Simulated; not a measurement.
The relaxed structure here is a generated cell of TiS2: the first start was made by placing the elements on the sites of a structure type, and the end was not matched to a known phase here, so it may be hypothetical. Known forms of TiS2 include space group No. 164.

The end point of a relaxation of TiS₂. Space group Fm-3m (No. 225), fluorite type. Calculation: PBE (plane waves to 420 eV, PAW, scalar-relativistic).

```cif
data_S2Ti
_chemical_formula_sum 'Ti1 S2'
_space_group_name_H-M_alt 'P 1'
_space_group_IT_number 1
_cell_length_a 4.24044
_cell_length_b 4.24044
_cell_length_c 4.24044
_cell_angle_alpha 60.000
_cell_angle_beta 60.000
_cell_angle_gamma 60.000
loop_
_space_group_symop_operation_xyz
  'x, y, z'
loop_
_atom_site_label
_atom_site_type_symbol
_atom_site_fract_x
_atom_site_fract_y
_atom_site_fract_z
_atom_site_occupancy
Ti1 Ti 0.00000 0.00000 0.00000 1
S1 S 0.25000 0.25000 0.25000 1
S2 S 0.75000 0.75000 0.75000 1
```

- Volume per atom = 17.97 Å³
- Band gap = zero (metallic)
- Density of states at the Fermi level = about 1.1 states/eV/atom (0.05 eV Fermi–Dirac broadening, 13×13×13 k-mesh)
- Magnetic moment = net 0.08 μB/atom, ferromagnetic
- Shortest distances = S–Ti 2.60 Å; S–S 3.00 Å
- k-mesh = 13×13×13

Spin state reached: ferromagnetic (net 0.08 μB/atom); other spin orders were not run from this start.

The run could not lose the symmetry of its start, so the end can be a saddle point.

All atoms sit on sites fixed by symmetry, so only the cell could relax.
